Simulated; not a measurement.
A run. Input:

Input:
```yaml
crystal:
  lattice:
    - [1.9925324105, -5.1702266787, 0.0]
    - [1.9925324105, 5.1702266787, 0.0]
    - [0.0, 0.0, 5.7068219454]
  atoms:
    - { symbol: Y, position: [0.3052831759, 0.6947168241, 0.25] }
    - { symbol: Y, position: [0.6947168241, 0.3052831759, 0.75] }
    - { symbol: Al, position: [0.0, 0.0, 0.5] }
    - { symbol: Al, position: [0.0, 0.0, 0.0] }
    - { symbol: Si, position: [0.4011635659, 0.5988364341, 0.75] }
    - { symbol: Si, position: [0.5988364341, 0.4011635659, 0.25] }
kpoints:
  mp_grid: { grid: [11, 11, 7] }
hamiltonian:
  xc: r2scan
  pseudopotentials: { paw: { folder: ./paw }, kind: paw }
scf:
  occupations: { method: gaussian, width: 0.05 }
relax:
  f_tol: 0.01
  max_steps: 60
  cell: { stress_tol: 0.015 }
output: { eigenvalues: true }
```

Output (shortened):

```
Pseudopotential: Y, paw, valence charge 11
Pseudopotential: Al, paw, valence charge 3
Pseudopotential: Si, paw, valence charge 4
Functional definition: r2SCAN
Crystal: 6 atoms, lattice volume = 117.582 Å³
Basis set: ecut = 500 eV, 2997 PW (Γ), exchange–correlation on 180×180×180 points (64 copies of the dense FFT grid, shifted against one another)
Bands: 24, of which v1, the nominal top of the filled ones, is band 18 counted from 1 (17 counted from 0)
Symmetry: 8 space group operations
Space group: Cmcm (ITA 63), of the structure as read, at distance tolerance 4.9e-5 Å
k-points: 144 of 847
iter 1 solved again at ethr=2.35e-3 eV; its pass at ethr=3.10e-3 eV (dr2=8.45e-1 eV) is discarded
SCF iter   1: F=—  HF=-10082.263248 eV  |F-HF|=—  |Δ(HF+E_count)|=         —  Δρ=2.42e-2  dr2=8.39e-1  dr2_τ=2.76e-2  ethr=2.35e-3  ⟨swp⟩=1.0  Hψ=22732  notcnv=0
preconditioner: auto → Kerker (q_TF=auto, 2.240 Å⁻¹)
SCF iter   2: F=—  HF=-10082.506288 eV  |F-HF|=—  |Δ(HF+E_count)|=   2.43e-1  Δρ=1.65e-2  dr2=3.74e-1  dr2_τ=1.88e-3  ethr=2.33e-3  ⟨swp⟩=2.2  Hψ=4531  notcnv=0
SCF iter   3: F=—  HF=-10082.507245 eV  |F-HF|=—  |Δ(HF+E_count)|=   9.57e-4  Δρ=2.02e-3  dr2=4.53e-3  dr2_τ=1.52e-3  ethr=1.04e-3  ⟨swp⟩=2.2  Hψ=5684  notcnv=0
SCF iter   4: F=—  HF=-10082.508386 eV  |F-HF|=—  |Δ(HF+E_count)|=   1.14e-3  Δρ=6.62e-4  dr2=5.10e-4  dr2_τ=3.18e-5  ethr=1.26e-5  ⟨swp⟩=2.4  Hψ=5716  notcnv=0
SCF iter   5: F=—  HF=-10082.508469 eV  |F-HF|=—  |Δ(HF+E_count)|=   8.34e-5  Δρ=1.16e-4  dr2=2.82e-5  dr2_τ=6.45e-7  ethr=1.42e-6  ⟨swp⟩=2.0  Hψ=4802  notcnv=0
SCF iter   6: F=—  HF=-10082.508435 eV  |F-HF|=—  |Δ(HF+E_count)|=   3.42e-5  Δρ=3.55e-5  dr2=2.77e-6  dr2_τ=1.93e-7  ethr=7.84e-8  ⟨swp⟩=2.2  Hψ=4937  notcnv=0
SCF iter   7: F=—  HF=-10082.508436 eV  |F-HF|=—  |Δ(HF+E_count)|=   1.18e-6  Δρ=9.43e-6  dr2=1.95e-7  dr2_τ=5.72e-9  ethr=7.68e-9  ⟨swp⟩=2.6  Hψ=5631  notcnv=0
SCF iter   8: F=-10082.508436 eV  HF=-10082.508436 eV  |F-HF|=2.58e-9  |Δ(HF+E_count)|=   5.66e-8  Δρ=2.04e-6  dr2=1.20e-8  dr2_τ=1.16e-9  ethr=2.78e-10  ⟨swp⟩=6.5  Hψ=14029  notcnv=0
SCF 1 converged in 8 iterations: F = -10082.508436 eV  dr2 = 1.20e-8
relax step   1: F+E_penalty+E_count = -10082.50843626 eV  Δ(F+E_penalty+E_count) = +0.000e0 eV  max|allowed force component| = 1.991e-2 eV/Å  Δτ_max = 0.0000 Å  P = -0.014 GPa  Ω = 117.582 Å³  (8 SCF iters, dr2 threshold 1.00e-7 eV, accepted)
Crystal: 6 atoms, lattice volume = 117.540 Å³
Basis set: ecut = 500 eV, 3001 PW (Γ), exchange–correlation on 180×180×180 points (64 copies of the dense FFT grid, shifted against one another)
iter 1 solved again at ethr=5.01e-7 eV; its pass at ethr=3.10e-3 eV (dr2=1.80e-4 eV) is discarded
SCF iter   1: F=—  HF=-10082.507926 eV  |F-HF|=—  |Δ(HF+E_count)|=         —  Δρ=2.67e-4  dr2=2.02e-4  dr2_τ=8.62e-4  ethr=5.01e-7  ⟨swp⟩=2.2  Hψ=20723  notcnv=0
preconditioner: auto → Kerker (q_TF=auto, 2.240 Å⁻¹)
SCF iter   2: F=—  HF=-10082.508463 eV  |F-HF|=—  |Δ(HF+E_count)|=   5.37e-4  Δρ=1.50e-4  dr2=7.38e-5  dr2_τ=5.01e-7  ethr=5.01e-7  ⟨swp⟩=2.0  Hψ=6035  notcnv=0
SCF iter   3: F=—  HF=-10082.508446 eV  |F-HF|=—  |Δ(HF+E_count)|=   1.69e-5  Δρ=4.05e-5  dr2=2.07e-6  dr2_τ=3.48e-7  ethr=2.05e-7  ⟨swp⟩=2.0  Hψ=4690  notcnv=0
SCF iter   4: F=—  HF=-10082.508400 eV  |F-HF|=—  |Δ(HF+E_count)|=   4.56e-5  Δρ=2.36e-5  dr2=5.06e-7  dr2_τ=4.44e-8  ethr=5.74e-9  ⟨swp⟩=2.6  Hψ=5469  notcnv=0
SCF iter   5: F=-10082.508401 eV  HF=-10082.508401 eV  |F-HF|=7.16e-9  |Δ(HF+E_count)|=   3.89e-7  Δρ=2.55e-6  dr2=5.82e-9  dr2_τ=2.42e-9  ethr=1.47e-10  ⟨swp⟩=3.0  Hψ=14242  notcnv=0
SCF 2 converged in 5 iterations: F = -10082.508401 eV  dr2 = 5.82e-9
relax step   2: F+E_penalty+E_count = -10082.50840060 eV  Δ(F+E_penalty+E_count) = +3.566e-5 eV  max|allowed force component| = 2.304e-2 eV/Å  Δτ_max = 0.0029 Å  P = +0.030 GPa  Ω = 117.540 Å³  energy of the carried Pulay correction = +6.778e-6 eV  (5 SCF …
Crystal: 6 atoms, lattice volume = 117.569 Å³
iter 1 solved again at ethr=1.46e-7 eV; its pass at ethr=3.10e-3 eV (dr2=5.27e-5 eV) is discarded
SCF iter   1: F=—  HF=-10082.508484 eV  |F-HF|=—  |Δ(HF+E_count)|=         —  Δρ=1.43e-4  dr2=5.86e-5  dr2_τ=2.22e-4  ethr=1.46e-7  ⟨swp⟩=2.1  Hψ=20619  notcnv=0
preconditioner: auto → Kerker (q_TF=auto, 2.240 Å⁻¹)
SCF iter   2: F=—  HF=-10082.508624 eV  |F-HF|=—  |Δ(HF+E_count)|=   1.41e-4  Δρ=8.05e-5  dr2=2.15e-5  dr2_τ=1.45e-7  ethr=1.46e-7  ⟨swp⟩=2.0  Hψ=6032  notcnv=0
SCF iter   3: F=—  HF=-10082.508620 eV  |F-HF|=—  |Δ(HF+E_count)|=   4.69e-6  Δρ=2.13e-5  dr2=5.73e-7  dr2_τ=9.30e-8  ethr=5.98e-8  ⟨swp⟩=2.0  Hψ=4665  notcnv=0
SCF iter   4: F=—  HF=-10082.508573 eV  |F-HF|=—  |Δ(HF+E_count)|=   4.69e-5  Δρ=1.24e-5  dr2=1.42e-7  dr2_τ=1.18e-8  ethr=1.59e-9  ⟨swp⟩=2.6  Hψ=5462  notcnv=0
SCF iter   5: F=—  HF=-10082.508573 eV  |F-HF|=—  |Δ(HF+E_count)|=   1.08e-7  Δρ=1.34e-6  dr2=1.58e-9  dr2_τ=6.63e-10  ethr=3.95e-10  ⟨swp⟩=2.6  Hψ=5732  notcnv=0
SCF iter   6: F=—  HF=-10082.508573 eV  |F-HF|=—  |Δ(HF+E_count)|=   2.29e-9  Δρ=5.23e-7  dr2=3.49e-10  dr2_τ=1.43e-11  ethr=4.40e-12  ⟨swp⟩=2.0  Hψ=5798  notcnv=0
SCF iter   7: F=—  HF=-10082.508573 eV  |F-HF|=—  |Δ(HF+E_count)|=  3.67e-10  Δρ=8.49e-8  dr2=1.01e-11  dr2_τ=2.44e-13  ethr=1.00e-12  ⟨swp⟩=2.0  Hψ=4912  notcnv=0
SCF iter   8: F=-10082.508573 eV  HF=-10082.508573 eV  |F-HF|=5.46e-12  |Δ(HF+E_count)|=  1.64e-11  Δρ=1.95e-8  dr2=4.98e-13  dr2_τ=3.12e-14  ethr=1.00e-12  ⟨swp⟩=5.1  Hψ=13278  notcnv=0
SCF 3 converged in 8 iterations: F = -10082.508573 eV  dr2 = 4.98e-13
relax step   3: F+E_penalty+E_count = -10082.50857276 eV  Δ(F+E_penalty+E_count) = -1.365e-4 eV  max|allowed force component| = 7.030e-4 eV/Å  Δτ_max = 0.0014 Å  P = +0.001 GPa  Ω = 117.569 Å³  energy of the carried Pulay correction = +1.973e-6 eV  (8 SCF iters, accepted)
Crystal: 6 atoms, lattice volume = 117.569 Å³
iter 1 solved again at ethr=3.79e-7 eV; its pass at ethr=3.10e-3 eV (dr2=1.36e-4 eV) is discarded
SCF iter   1: F=—  HF=-10082.508617 eV  |F-HF|=—  |Δ(HF+E_count)|=         —  Δρ=1.73e-6  dr2=7.14e-10  dr2_τ=2.21e-9  ethr=3.79e-7  ⟨swp⟩=3.0  Hψ=27048  notcnv=0
preconditioner: auto → Kerker (q_TF=auto, 2.240 Å⁻¹)
SCF iter   2: F=—  HF=-10082.508570 eV  |F-HF|=—  |Δ(HF+E_count)|=   4.69e-5  Δρ=9.12e-7  dr2=1.71e-10  dr2_τ=2.39e-10  ethr=1.98e-12  ⟨swp⟩=4.0  Hψ=9389  notcnv=0
SCF iter   3: F=—  HF=-10082.508570 eV  |F-HF|=—  |Δ(HF+E_count)|=  9.28e-10  Δρ=5.29e-7  dr2=5.85e-11  dr2_τ=5.12e-11  ethr=1.00e-12  ⟨swp⟩=1.0  Hψ=3456  notcnv=0
SCF iter   4: F=-10082.508570 eV  HF=-10082.508570 eV  |F-HF|=5.46e-12  |Δ(HF+E_count)|=  4.29e-10  Δρ=2.84e-8  dr2=1.15e-12  dr2_τ=9.28e-14  ethr=1.00e-12  ⟨swp⟩=5.7  Hψ=17743  notcnv=0
SCF 4 converged in 4 iterations: F = -10082.508570 eV  dr2 = 1.15e-12
relax step   4: F+E_penalty+E_count = -10082.50857014 eV  Δ(F+E_penalty+E_count) = +2.626e-6 eV  max|allowed force component| = 7.037e-4 eV/Å  Δτ_max = 0.0000 Å  P = +0.001 GPa  Ω = 117.569 Å³  stress off target by 3.25e-3 GPa  SCF on the basis re-selected at …
basis re-selected at this cell: Δ(F+E_penalty+E_count) = +2.626e-6 eV, ΔP =  0.000 GPa vs the last step
the relaxation is at rest under the 8 symmetry operations that the run kept from its start: a minimum is not shown …
SCF converged after 4 iterations
Stability not checked: this state was not tested for a lower state beside it, because too few of the mixer's solves of this state at the end of the SCF gave a …
Free energy (F): -10082.508570 eV
Harris-Foulkes:  -10082.508570 eV  (|F-HF|=5.46e-12)
Internal energy: -10082.506965 eV  (E = F + TS)
E sigma→0 (E₀):  -10082.507767 eV
Entropy (-TS):   -0.001605 eV (-0.268 meV/atom)
Fermi energy:    10.051915 eV
--- Per-component energies (eV) ---
  E_band       = -175.618640
  E_kinetic    = 762.784499
  E_local      = -1239.462593  (includes V_loc(G=0)·N_el)
  E_nonlocal   = 114.941098
  E_hartree    = 429.829003
  E_xc         = -526.072833
  E_vxc        = -628.312539  (∫ρ·V_xc dr)
  E_paw        = -7649.631650  (= ΣΔE_a)
  E_vpaw       = -76.548960  (= ΣTr[D̂ρ^β])
  E_aug_tail   = 0.000041  (compensation charges beyond the density's cutoff)
  E_vtau       = 31.321803  (kinetic-family band-sum trace: ∫τ·v_τ [+ j·A + Jᵃ·Aᵃ] dr)
  E_ewald      = -1974.313543
  E_core_change = -0.580987  (= ΣΔE_core)
  E_smearing   = -0.001605  (= −TS)
  E_closure    = 0.000000  (closes the sum)
  Σ components = -10082.508570   (vs F -10082.508570, Δ=0.00e0)
  [band-id]    e_kinetic+e_local+e_nonlocal+2·e_hartree+e_vxc+e_vpaw+e_augmentation_tail+e_vtau = -175.618645   (vs E_band -175.618640, Δ=-4.51e-6)
--- Forces (eV/Å), atoms counted from 1 ---
  atom   1  Y      0.00000000    -0.00014715     0.00000000
  atom   2  Y      0.00000000     0.00014715     0.00000000
  atom   3  Al     0.00000000     0.00000000     0.00000000
  atom   4  Al     0.00000000     0.00000000     0.00000000
  atom   5  Si     0.00000000     0.00070366     0.00000000
  atom   6  Si     0.00000000    -0.00070366     0.00000000
  max |Σ_I F_I| component: 0.0 eV/Å
--- Stress (GPa, compression-positive) ---
        0.000502       0.000000       0.000000
        0.000000       0.003253       0.000000
        0.000000       0.000000      -0.001552
  P = ⅓ Tr σ = 0.0007 GPa (0.007 kbar)
--- Band table (eV; the first three rows and the last of 144) ---
  k-point 0: bands = ["-33.7731", "-33.7358", "-13.3220", "-13.2107", "-13.2077", "-13.1256", "-13.0112", "-13.0086", "-1.1094", "1.6243", "4.6011", "6.4389", "7.1118", "7.3264", "8.0947", "8.1193", "8.8258", "9.2645", "11.0322", "11.4068", "12.0074", …
  k-point 1: bands = ["-33.7713", "-33.7376", "-13.3174", "-13.2131", "-13.2009", "-13.1199", "-13.0226", "-13.0145", "-1.0129", "1.3964", "4.7815", "6.5377", "7.1661", "7.5178", "7.6955", "8.0990", "9.0206", "9.1605", "10.9312", "11.5223", "12.1287", …
  k-point 2: bands = ["-33.7661", "-33.7428", "-13.3030", "-13.2288", "-13.1743", "-13.1038", "-13.0532", "-13.0308", "-0.7320", "0.8693", "5.2080", "6.7892", "7.0723", "7.3325", "7.9034", "8.1453", "8.5211", "9.4793", "10.8637", "11.5016", "11.8577", …
  k-point 143: bands = ["-33.7583", "-33.7502", "-13.3053", "-13.2759", "-13.1293", "-13.0833", "-13.0818", "-13.0551", "0.2461", "0.7032", "4.1346", "4.6860", "7.9883", "8.1678", "8.2042", "8.5270", "9.4293", "9.8027", "11.2323", "11.3458", "11.3721", …
--- Relaxed structure (3 steps of the walk, 2 accepted, 1 SCFs on fresh bases) ---
  F+E_penalty+E_count = -10082.50857014 eV   max|allowed force component| = 7.037e-4 eV/Å   (the final SCF, on the basis selected at the relaxed cell)
  cell:  # Å, volume = 117.5694 Å³
    - [1.9944529945947402, -5.167548982706194, 3.0616818561060214e-19]
    - [1.9944529945947402, 5.167548982706194, -3.061681856106028e-19]
    - [0.0, -3.3794404563035795e-19, 5.703689689064986]
  atoms:
    - { symbol: Y, position: [0.305415272997865, 0.694584727002135, 0.25] }
    - { symbol: Y, position: [0.694584727002135, 0.305415272997865, 0.7499999999999999] }
    - { symbol: Al, position: [0.0, 0.0, 0.5] }
    - { symbol: Al, position: [0.0, 0.0, 0.0] }
    - { symbol: Si, position: [0.40127432685303366, 0.5987256731469663, 0.7499999999999999] }
    - { symbol: Si, position: [0.5987256731469663, 0.40127432685303366, 0.25] }
```

Cost: very roughly 2.4 core-minutes on shared cores.

The workflow started from a Materials Project entry (that database holds measured and hypothetical structures alike); the Crystallography Open Database files this formula in space group No. 63, but the cells were not matched. Whether it is the stable phase at ambient conditions was not checked. The cell was relaxed with r²SCAN under the symmetry of its start; its stability against distortions is not shown here. The run is not spin-polarised. Scalar-relativistic: spin–orbit coupling is off unless named, which matters more the heavier the elements.

Potentials: the earlier of the program's two PAW sets. The files were generated under PBE; for other functionals the program regenerates the frozen cores, and for LDA and PBEsol the local potential too.

The program is a plane-wave DFT code.
